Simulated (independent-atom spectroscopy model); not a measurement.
GaH₆N₂F₃: electron backscattering and penetration

Material: GaH₆N₂F₃, density 2.543 g/cm³ (from a DFT-relaxed cell). Monte Carlo simulation with 6000 electron tracks, free-atom Dirac elastic cross sections and the Joy-Luo stopping power; no straggling, secondaries or channelling.

Input settings:

```yaml
task: "sem"
elements: ["Ga", "H", "N", "F"]
counts: [1, 6, 2, 3]
density: 2.543   # g/cm^3
beam_energy: [2, 7, 20]   # keV
tilt: 0   # deg
```

Beam tilt 0° from the normal.

```csv
beam (keV),backscatter coefficient,mean exit energy / beam energy,depth holding 99 % of tracks (nm),median deposition depth (nm),radius holding 90 % of exits (nm)
2,0.18,0.63,78,28,40
7,0.18,0.64,570,210,320
20,0.17,0.63,3400,1200,2000
```

Run: 0.48 s of CPU time on 1 thread of Intel(R) Xeon(R) Processor @ 2.60GHz (shared host), peak memory 0.87 GiB.
